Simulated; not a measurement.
The relaxed structure here is a generated cell of PbO2: the first start was made by a random draw of sites in a space group, and the end was not matched to a known phase here, so it may be hypothetical. Known forms of PbO2 include space group No. 136.

A relaxed structure of PbO$_{2}$. Space group P6mm (No. 183). Method: PBE (plane waves to 420 eV, PAW, scalar-relativistic).

```cif
data_O2Pb
_chemical_formula_sum 'O2 Pb1'
_space_group_name_H-M_alt 'P 1'
_space_group_IT_number 1
_cell_length_a 3.82355
_cell_length_b 3.82355
_cell_length_c 3.36849
_cell_angle_alpha 90.000
_cell_angle_beta 90.000
_cell_angle_gamma 120.000
loop_
_space_group_symop_operation_xyz
  'x, y, z'
loop_
_atom_site_label
_atom_site_type_symbol
_atom_site_fract_x
_atom_site_fract_y
_atom_site_fract_z
_atom_site_occupancy
O1 O 0.33333 0.66667 0.40838 1
O2 O 0.66667 0.33333 0.40838 1
Pb1 Pb 0.00000 0.00000 0.95131 1
```

For PbO2, the volume per atom comes out as 14.22 Å³ and the band gap is zero (metallic). The density of states at the Fermi level is about 0.89 states/eV/atom (0.05 eV Fermi–Dirac broadening, 14×14×14 k-mesh), the shortest distances is O–O 2.21 Å; O–Pb 2.69 Å; Pb–Pb 3.37 Å and the k-mesh is 14×14×14.

Band energies at high-symmetry points (eV from the Fermi level; labels of this space group; no spin-orbit coupling), from −5 eV up to 5.0 eV:

```json
[
 {"point": "Γ", "energies": "-3.47 -3.47 -2.99 -1.11 -1.11 -0.40"},
 {"point": "M", "energies": "-4.76 -1.82 -1.29 -0.91 -0.70 0.63 2.66"},
 {"point": "K", "energies": "-2.33 -2.33 -1.59 -1.50 -1.50 1.00 3.96 3.96"},
 {"point": "A", "energies": "-3.46 -3.46 -1.10 -0.31 -0.31 0.23 1.72"},
 {"point": "L", "energies": "-4.31 -4.19 -3.96 -1.20 -0.39 0.61 3.86 4.84"},
 {"point": "H", "energies": "-4.83 -3.42 -3.42 -1.62 -1.62 1.04 3.51"}
]
```

No spin polarisation in the result.

The run could not lose the symmetry of its start, so the end can be a saddle point.
